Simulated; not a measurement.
Fe₂Si:
```
Fe2Si
1.0
    3.90343     0.00000     0.00000
   -1.95172     3.38047     0.00000
    0.00000     0.00000     4.82039
Fe Si
4 2
Direct
  0.33333   0.66667   0.67926
  0.66667   0.33333   0.32074
  0.00000   0.00000   0.50000
  0.00000   0.00000   0.00000
  0.66667   0.33333   0.81841
  0.33333   0.66667   0.18159
```
The run started spin-polarised and ended ferrimagnetic, with the Fe at the origin antiparallel to the other three Fe.

Relaxed with r²SCAN. Special points in fractions of this cell's reciprocal vectors: Γ (0.000, 0.000, 0.000); M (0.500, 0.000, 0.000); K (0.333, 0.333, 0.000); A (0.000, 0.000, 0.500); L (0.500, 0.000, 0.500); H (0.333, 0.333, 0.500).

### Question
List the band energies nearest the Fermi level at these points for r²SCAN in a plane-wave PAW code.

### Answer
In eV from the Fermi level; about four levels below and three above (degenerate sets whole), none deeper than 8.9 eV; points with the same levels are listed once.

```
k                            below                above
---  -----------------------------  -------------------
Γ ↑        -1.45 -1.22 -0.68 -0.68       0.35 0.35 0.99
M ↑        -1.57 -1.53 -1.03 -0.90       0.04 0.58 1.03
K ↑  -1.42 -1.42 -0.74 -0.74 -0.05       0.60 1.23 1.23
A ↑  -1.38 -1.38 -1.09 -1.09 -1.04       0.32 0.32 1.91
L ↑        -1.14 -0.86 -0.76 -0.53       0.80 1.45 2.33
H ↑        -1.01 -1.01 -0.54 -0.54       0.05 1.19 1.19
Γ ↓  -0.54 -0.54 -0.28 -0.19 -0.19  0.83 0.83 1.99 1.99
M ↓        -1.20 -0.87 -0.78 -0.61       0.56 0.73 1.13
K ↓        -1.17 -1.09 -1.09 -0.93  0.60 0.60 1.26 1.26
A ↓  -0.99 -0.99 -0.81 -0.09 -0.09  1.38 1.38 1.91 1.91
L ↓        -1.31 -0.98 -0.95 -0.14       0.75 0.89 1.06
H ↓        -1.13 -1.08 -1.08 -0.87       0.83 1.13 1.13
```

Space group P-3m1. The first step of the workflow began from a Materials Project structure, measured or hypothetical; the Crystallography Open Database copy checked does not list it. Its standing as an ambient phase is unchecked. The cell was relaxed with r²SCAN under the symmetry of its start; its stability against distortions is not shown here. The final state is ferrimagnetic, the only order run, not a proven ground state. Other orbital occupations within this spin state were not tried. For itinerant 3d metals, meta-GGAs of the SCAN family and hybrids are commonly reported to give too large moments. Point labels follow the cell of the run.

Potentials: the later of the program's two PAW sets.
